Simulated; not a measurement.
**What settings do to one calculation: (110) slab of rocksalt NaH, 11.9 Å thick as cut, bare faces**

unnamed code (PAW, plane waves), atoms fixed. The base input:

```yaml
crystal:
  lattice:
    - [2.396384, -2.396384, 0.000000]
    - [0.000000, 0.000000, 4.792767]
    - [-17.579730, -17.579730, 0.000000]
  atoms:
    - { symbol: H, position: [0.491406, 0.049133, 0.736671] }
    - { symbol: H, position: [0.448841, 0.017606, 0.462257] }
    - { symbol: H, position: [0.498137, 0.968403, 0.602546] }
    - { symbol: H, position: [0.501836, 0.004985, 0.329639] }
    - { symbol: H, position: [0.991771, 0.518758, 0.530376] }
    - { symbol: H, position: [0.980982, 0.489845, 0.257697] }
    - { symbol: H, position: [0.010582, 0.510440, 0.670509] }
    - { symbol: H, position: [0.018993, 0.503613, 0.396725] }
    - { symbol: Na, position: [0.012480, 0.998559, 0.535170] }
    - { symbol: Na, position: [0.017227, 0.984782, 0.263107] }
    - { symbol: Na, position: [0.971972, 0.972085, 0.672673] }
    - { symbol: Na, position: [0.996539, 0.993551, 0.401174] }
    - { symbol: Na, position: [0.448357, 0.507094, 0.736778] }
    - { symbol: Na, position: [0.525331, 0.484975, 0.463029] }
    - { symbol: Na, position: [0.496809, 0.491947, 0.601068] }
    - { symbol: Na, position: [0.476591, 0.480763, 0.324808] }
kpoints:
  mp_grid: { grid: [4, 3, 1] }
hamiltonian:
  xc: pbesol
scf:
  occupations: { method: fermi_dirac, width: 0.01 }
output:
  forces: true
  eigenvalues: true
  stress: true
  populations: true
```

Command:

```sh
dft run in.yaml --threads 8 --pin off --max-ram 13300MiB --runs-dir r --events-out ev --progress --plain
```

It converged in 6 iterations and 1.2 s of wall time on a shared host; largest force component 0.40 eV/Å, pressure -0.15 GPa. The cutoff was the default, 420 eV. The base isn't a converged reference: it has few k points, and its atoms are unrelaxed. Each run below changes the keys shown and caps the iterations.

| run | changed | ending | iterations | free energy less the base (meV per atom) | rms change of forces (eV/Å) | change of pressure (GPa) | wall time (s, shared host) |
| --- | --- | --- | --- | --- | --- | --- | --- |
| 1 | ecutwfc 180 eV, max_iter 2 | not converged | – | – | – | – | – |
| 2 | occupations gaussian, max_iter 100 | converged | 6 | 0.0 | 0.000 | 0.00 | 1.3 CPU |
| 3 | occupations methfessel_paxton, accuracy low (cutoff and grids as in the base), max_iter 90 | converged | 6 | 0.0 | 0.000 | 0.00 | 0.9 CPU |
| 4 | xc hf, accuracy high, mixing algorithm anderson, max_iter 70 | converged | 20 | other zero | 0.065 | 1.01 | 69 CPU |
| 5 | n_extra_bands 0, mixing algorithm anderson, max_iter 50 | refused | – | – | – | – | – |
| 6 | dispersion rvv10, max_iter 50 | refused | – | – | – | – | – |
| 7 | initial_magnetization 1, dr2_threshold 1e-09, max_iter 90 | converged | 14 | 0.0 | 0.000 | 0.00 | 2.8 CPU |
| 8 | ecutwfc 400 eV, initial_magnetization 4, max_iter 90 | converged | 15 | 0.4 | 0.000 | 0.00 | 2.9 CPU |
| 9 | width 0.2 eV, max_iter 90 | converged | 6 | 0.0 | 0.002 | 0.00 | 1 CPU |
| 10 | n_extra_bands 1, max_iter 70 | converged | 7 | 0.0 | 0.000 | 0.00 | 0.8 CPU |

«Other zero»: another functional, charge or dispersion term moves the zero of energy, so the difference says nothing of accuracy.

Runs with exact exchange count the iterations of all their loops.

Question: Which changes leave the result alone, and which of the same physical model moves the forces most?

Answer: The forces move by under 0.002 eV/Å in runs 2, 3, 7, 8, 9, 10. Among the runs with the same functional, charge and dispersion term, none moves them by over 0.01 eV/Å.

Question: Why did some runs give no result?

Answer: - run 1: did not converge after 2 iterations: onsite_residual = 3.67e-1 (threshold 1.00e-7), under the density mixer `msr1`, which `scf.mixing.algorithm: auto` chose by the deck's other keys (type `scf.mixing.algorithm: msr1` to keep it);
- run 5: inconsistent input (scf.n_extra_bands, scf.occupations.method): n_bands = 40 leaves no empty band above the 40 bands per channel that the deck's 80 electrons occupy, and the occupations search for the Fermi level (a smearing at a finite width, or tetrahedra): …
- run 6: inconsistent input (hamiltonian.dispersion, hamiltonian.xc): `dispersion: rvv10` has no transferable b for PBE exchange — Sabatini et al. (2013) fitted b=6.3 to rPW86, and the PBE refits of Peng & Perdew (2017) are task-dependent (b=6.6 S22 / b=10.0 layered). …

Hardware for the timed runs behind this: 8 threads of Intel Xeon 6975P-C. The machines were shared with other jobs. The program was a development build.
